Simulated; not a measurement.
The relaxed structure here is a generated cell of TiPd: the first start was made by placing the elements on the sites of a structure type, and the end was not matched to a known phase here, so it may be hypothetical.

One stationary structure of TiPd. The numbers are results of PBEsol (plane waves to 420 eV, PAW, scalar-relativistic), not measurements.

```cif
data_Pd2Ti2
_chemical_formula_sum 'Pd2 Ti2'
_space_group_name_H-M_alt 'P 1'
_space_group_IT_number 1
_cell_length_a 3.86887
_cell_length_b 3.86887
_cell_length_c 5.33046
_cell_angle_alpha 90.000
_cell_angle_beta 90.000
_cell_angle_gamma 120.000
loop_
_space_group_symop_operation_xyz
  'x, y, z'
loop_
_atom_site_label
_atom_site_type_symbol
_atom_site_fract_x
_atom_site_fract_y
_atom_site_fract_z
_atom_site_occupancy
Pd1 Pd 0.00000 0.00000 0.00000 1
Pd2 Pd 0.00000 0.00000 0.50000 1
Ti1 Ti 0.33333 0.66667 0.25000 1
Ti2 Ti 0.66667 0.33333 0.75000 1
```

**Question.** Find the space group and the Wyckoff positions (tolerance 0.01 Å).

**Answer.** Space group P6₃/mmc (No. 194); a = 3.8689 Å, b = 3.8689 Å, c = 5.3305 Å, α = 90.00°, β = 90.00°, γ = 120.00°

| atom | site | symmetry | x | y | z |
|---|---|---|---|---|---|
| Pd | 2a | -3m. | 0.0000 | 0.0000 | 0.0000 |
| Ti | 2c | -6m2 | 0.3333 | 0.6667 | 0.2500 |

This is the NiAs type.

**Question.** Give the shortest distances between elements (the closest pairs, up to four, under 3.6 Å).

**Answer.** Pd–Ti 2.60 Å; Pd–Pd 2.67 Å; Ti–Ti 3.48 Å.

The volume per atom is 17.27 Å³. The band gap is no gap (metallic). The density of states at the Fermi level comes out as about 0.99 states/eV/atom (0.05 eV Fermi–Dirac broadening, 14×14×9 k-mesh).

No spin polarisation in the result.

The run could not lose the symmetry of its start: the end is stationary, and may be a saddle point rather than a minimum.

All atoms sit on sites fixed by symmetry, so only the cell could relax.
